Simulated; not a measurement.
**OsCl₃, settings compared**

The input file (plane waves):

```yaml
crystal:
  lattice:
    - [5.841789, 0.0, 0.0]
    - [0.0, 5.841789, 0.0]
    - [0.0, 0.0, 5.841789]
  atoms:
    - { symbol: Cl, position: [0.25, 0.0, 0.5] }
    - { symbol: Cl, position: [0.5, 0.75, 0.0] }
    - { symbol: Cl, position: [0.75, 0.0, 0.5] }
    - { symbol: Cl, position: [0.5, 0.25, 0.0] }
    - { symbol: Cl, position: [0.0, 0.5, 0.75] }
    - { symbol: Cl, position: [0.0, 0.5, 0.25] }
    - { symbol: Os, position: [0.0, 0.0, 0.0] }
    - { symbol: Os, position: [0.5, 0.5, 0.5] }
  symmetry: { tolerance: 0.0003 }
kpoints:
  mp_grid: { grid: [3, 3, 3], shift: [0, 0, 0] }
magnetization:
  spin_polarized: false
scf:
  occupations: { method: fermi_dirac }
hamiltonian:
  pseudopotentials: { kind: paw }
  xc: pbe
basis:
  ecutwfc: 420
output:
  forces: true
  stress: true
  eigenvalues: true
relax:
  max_steps: 40
  cell: {}
```

The command:

```bash
dft run input.yaml --threads 1 --pin off --max-ram 2560MiB --backend cpu --events-out ev --progress --plain --runs-dir out
```

Origin of the cell: a known structure type with other elements, at an estimated volume, so it need not be a known compound.

The smearing width isn't typed, so it takes its default of 0.1 eV.

Output of this run (shortened):

```
Pseudopotentials: kind: paw
Pseudopotential: Cl, paw, valence charge 7, recommended cutoff 420 eV (normal), Cl.paw
Pseudopotential: Os, paw, valence charge 16, recommended cutoff 420 eV (normal), Os.paw
Functional definition: PBE
  exchange = pbe_x(kappa = kappa, mu = beta*pi^2/3)
  correlation = pbe_c(beta = beta)
Crystal: 8 atoms, lattice volume = 199.360 Å³
Basis set: ecut = 420 eV, 3887 PW (Γ), exchange–correlation on 80×80×80 points (8 copies of the dense FFT grid, shifted against one another)
Bands: 45, of which v1, the nominal top of the filled ones, is band 37 counted from 1 (36 counted from 0)
Symmetry: 48 space group operations
Space group: Pm-3n (ITA 223), of the structure as read, at distance tolerance 1.8e-3 Å
k-points: 4 of 27
[… 4 lines left out …]
Initial density: superposition of atomic densities (neutral atoms: chi_scale 0, normalization atom), corrected by the library's trained network
Functional: x = pbe(κ = 0.804, μ = 0.219515), c = pbe(β = 0.066725)
SCF iter   1: F=—  HF=-29232.575048 eV  Δρ=3.69e-3  dr2=7.08e-2
SCF iter   2: F=—  HF=-29232.575075 eV  Δρ=1.88e-3  dr2=1.87e-2
SCF iter   3: F=—  HF=-29232.575130 eV  Δρ=3.83e-4  dr2=4.81e-4
SCF iter   4: F=—  HF=-29232.575187 eV  Δρ=3.92e-5  dr2=2.28e-6
SCF iter   5: F=—  HF=-29232.575144 eV  Δρ=1.21e-5  dr2=4.17e-7
SCF iter   6: F=-29232.575144 eV  HF=-29232.575144 eV  Δρ=2.87e-6  dr2=2.03e-8
relax step   1: F+E_penalty+E_count = -29232.575144 eV  Δ(F+E_penalty+E_count) = +0.000e0 eV  max|allowed force component| = 1.608e-17 eV/Å  Δτ_max = 0.0000 Å  P = -9.755 GPa  Ω = 199.360 Å³ […]
relax step   2: F+E_penalty+E_count = -29234.101170 eV  Δ(F+E_penalty+E_count) = -1.526e0 eV  max|allowed force component| = 7.850e-17 eV/Å  Δτ_max = 0.0000 Å  P = -7.232 GPa  Ω = 171.602 Å³ […]
relax step   3: F+E_penalty+E_count = -29234.746241 eV  Δ(F+E_penalty+E_count) = -6.451e-1 eV  max|allowed force component| = 9.021e-17 eV/Å  Δτ_max = 0.0000 Å  P = +0.244 GPa  Ω = 146.548 Å³ […]
relax step   4: F+E_penalty+E_count = -29234.746550 eV  Δ(F+E_penalty+E_count) = -3.094e-4 eV  max|allowed force component| = 1.550e-16 eV/Å  Δτ_max = 0.0000 Å  P = -0.082 GPa  Ω = 147.248 Å³ […]
relax step   5: F+E_penalty+E_count = -29234.746606 eV  Δ(F+E_penalty+E_count) = -5.581e-5 eV  max|allowed force component| = 8.717e-17 eV/Å  Δτ_max = 0.0000 Å  P = -0.001 GPa  Ω = 147.070 Å³ […]
relax step   6: F+E_penalty+E_count = -29234.743398 eV  Δ(F+E_penalty+E_count) = +3.207e-3 eV  max|allowed force component| = 8.384e-17 eV/Å  Δτ_max = 0.0000 Å  P = -0.002 GPa  Ω = 147.070 Å³  stress off target by 2.22e-3 GPa […]
SCF 6 converged in 6 iterations: F = -29234.743398 eV  dr2 = 1.18e-12
basis re-selected at this cell: Δ(F+E_penalty+E_count) = +3.207e-3 eV, ΔP = -0.002 GPa vs the last step (what re-selecting the basis moved, of the pressure what is left beyond the Pulay corre […]
SCF converged after 6 iterations
Free energy (F): -29234.743398 eV
Harris-Foulkes:  -29234.743398 eV  (|F-HF|=1.09e-11)
Internal energy: -29234.166474 eV  (E = F + TS)
E sigma→0 (E₀):  -29234.454936 eV
Entropy (-TS):   -0.576925 eV (-72.116 meV/atom)
Fermi energy:    9.865163 eV
--- Per-component energies (eV) ---
  E_band       = -496.342618
  E_kinetic    = 2096.405883
  E_local      = -3899.172406  (includes V_loc(G=0)·N_el)
  E_nonlocal   = 165.247239
  E_hartree    = 1412.818686
  E_xc         = -1166.436955
  E_vxc        = -1287.041376  (∫ρ·V_xc dr)
  E_paw        = -21976.454613  (= ΣΔE_a)
  E_vpaw       = -397.419744  (= ΣTr[D̂ρ^β])
  E_aug_tail   = 0.000451  (compensation charges beyond the density's cutoff)
  E_ewald      = -5866.574760
  E_smearing   = -0.576925  (= −TS)
  Σ components = -29234.743398   (vs F -29234.743398, Δ=0.00e0)
--- Forces (eV/Å), atoms counted from 1 ---
  atom   1  Cl    -0.000000    -0.000000    -0.000000
  atom   2  Cl    -0.000000     0.000000    -0.000000
  atom   3  Cl     0.000000     0.000000     0.000000
  atom   4  Cl     0.000000    -0.000000     0.000000
  atom   5  Cl     0.000000     0.000000     0.000000
  atom   6  Cl    -0.000000    -0.000000    -0.000000
  atom   7  Os    -0.000000     0.000000     0.000000
  atom   8  Os     0.000000     0.000000    -0.000000
  max |Σ_I F_I| component: 5.67e-17 eV/Å
--- Stress (GPa, compression-positive) ---
       -0.002219      -0.000000      -0.000000
       -0.000000      -0.002219      -0.000000
       -0.000000      -0.000000      -0.002219
  P = ⅓ Tr σ = -0.0022 GPa (-0.022 kbar)
--- Relaxed structure (5 steps of the walk, 5 accepted, 1 SCFs on fresh bases) ---
  F+E_penalty+E_count = -29234.743398 eV   max|allowed force component| = 8.384e-17 eV/Å   (the final SCF, on the basis selected at the relaxed cell)
  cell:  # Å, volume = 147.0700 Å³
    - [5.278470, 0.0, 0.0]
    - [0.0, 5.278470, 0.0]
    - [0.0, 0.0, 5.278470]
  atoms:
    - { symbol: Cl, position: [0.25, 0.0, 0.5] }
    - { symbol: Cl, position: [0.5, 0.750000, 0.0] }
    - { symbol: Cl, position: [0.750000, 0.0, 0.5] }
    - { symbol: Cl, position: [0.5, 0.25, 0.0] }
    - { symbol: Cl, position: [0.0, 0.5, 0.750000] }
    - { symbol: Cl, position: [0.0, 0.5, 0.25] }
    - { symbol: Os, position: [0.0, 0.0, 0.0] }
    - { symbol: Os, position: [0.5, 0.5, 0.5] }
```

The same input was run again with these changes:

1. `scf.initial_density.chi_scale` default → 0.0; `kpoints.mp_grid.grid` [3, 3, 3] → [4, 4, 4]
2. `basis.ecutwfc` 420 → "800 eV"; `scf.mixing.preconditioner` default → kerker_dos
3. `basis.ecutwfc` 420 → "500 eV"; `hamiltonian.dispersion` default → d3bjatm
4. `scf.occupations.method` fermi_dirac → gaussian; `scf.occupations.width` default → 0.05

| run | end | SCF iterations | volume (Å³/atom) | max force component (eV/Å) | gap on mesh (eV) | moment (μB) | ΔE(σ→0) (meV/atom) |
| --- | --- | --- | --- | --- | --- | --- | --- |
| base | converged | 39 | 18.38 | 0.000 | none | – | 0 |
| 1 | converged | 40 | 18.52 | 0.000 | none | – | 24.67 |
| 2 | converged | 48 | 18.38 | 0.000 | none | – | -0.53 |
| 3 | converged | 57 | 17.71 | 0.000 | none | – | – |
| 4 | converged | 40 | 18.24 | 0.000 | none | – | 2.91 |

Energies are compared only where functional, datasets, charge and starting cell are the same.

Caveats of the base run: no moments, though an odd count or open d shells may carry them; no spin-orbit coupling, though heavy elements are present; the k mesh is coarse if the cell is a metal; the relaxation held the start's symmetry, so the end may be a saddle point.

Run 3: the relaxed geometry lies near a switch of the dispersion coefficients.

The base run ran for 13 s on 1 thread of Arm Neoverse V2, with other jobs on the host, peak memory 0.39 GiB, from the program's own first density.
